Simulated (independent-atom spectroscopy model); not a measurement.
# X-ray reflectivity of Si₃N₄ / MgO

Model calculation of the specular X-ray reflectivity by Parratt recursion with Névot-Croce roughness and Henke factors; no beam divergence or background; θ is the grazing angle of incidence, not 2θ. Photon energy 6930.3 eV; layers from the top.

```
layer  density (g/cm³)  thickness (nm)  roughness of its top (nm)
Si₃N₄             3.11            47.5                       0.69
  MgO             3.58       substrate                       0.95
```

(θ (°), log₁₀ R): (0.070, 0.00), (0.090, -0.01), (0.110, -0.01), (0.130, -0.01), (0.150, -0.01), (0.170, -0.01), (0.190, -0.01), (0.210, -0.02), (0.230, -0.02), (0.250, -0.03), (0.270, -0.04), (0.290, -0.07), (0.310, -1.22), (0.330, -0.79), (0.350, -1.08), (0.370, -1.03), (0.390, -1.42), (0.410, -1.62), (0.430, -1.51), (0.450, -1.62), (0.470, -1.93), (0.490, -2.04), (0.510, -1.95), (0.530, -2.00), (0.550, -2.21), (0.570, -2.41), (0.590, -2.37), (0.610, -2.32), (0.630, -2.42), (0.650, -2.64), (0.670, -2.75), (0.690, -2.68), (0.710, -2.66), (0.730, -2.77), (0.750, -2.97), (0.770, -3.05), (0.790, -2.98), (0.810, -2.96), (0.830, -3.07), (0.850, -3.25), (0.870, -3.32), (0.890, -3.26), (0.910, -3.24), (0.930, -3.33), (0.950, -3.50), (0.970, -3.58), (0.990, -3.53), (1.010, -3.50), (1.030, -3.57), (1.050, -3.72), (1.070, -3.82), (1.090, -3.78), (1.110, -3.75), (1.130, -3.80), (1.150, -3.93), (1.170, -4.04), (1.190, -4.03), (1.210, -3.99), (1.230, -4.02), (1.250, -4.13)

The reflectivity stays below one half from 0.31° on. Away from its ends the grid shows 11 minima deeper than 0.02 in log₁₀ R, and log₁₀ R is -4.1 at 1.25°.
